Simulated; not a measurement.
A: Ta (bcc, W type), a = 3.2820 Å, b = 3.2820 Å, c = 3.2820 Å, α = 90.00°, β = 90.00°, γ = 90.00°
B: GaP (zinc blende), a = 5.4384 Å, b = 5.4384 Å, c = 5.4384 Å, α = 90.00°, β = 90.00°, γ = 90.00°
C: Rb (bcc, W type), a = b = c = 5.5751 Å, α = β = γ = 90.00°
D: LuIn3 (Cu3Au type), a = b = c = 4.520 Å, α = β = γ = 90.00°
E: TaN (rock salt), a = 4.376 Å, b = 4.376 Å, c = 4.376 Å, α = 90.00°, β = 90.00°, γ = 90.00°

Scan: energy against volume (even scaling of the relaxed cell, symmetry kept). All come from one method, each on a k mesh of its own. All were relaxed with their symmetry unable to fall. LuIn3 is run without spin polarisation. Spin-orbit coupling is left out. Ta is run without spin polarisation. TaN is run without spin polarisation. This is a high-temperature form of TaN.

Q: Order them by bulk modulus (fitted) (lowest first) at the level PBEsol (plane waves to 420 eV, PAW, scalar-relativistic).

A: C (2.9 GPa), D (64.0 GPa), B (84.9 GPa), A (207 GPa), E (356 GPa)

(A scan under strain: stresses follow from slopes of the energy per volume, elastic moduli from its curvatures.)
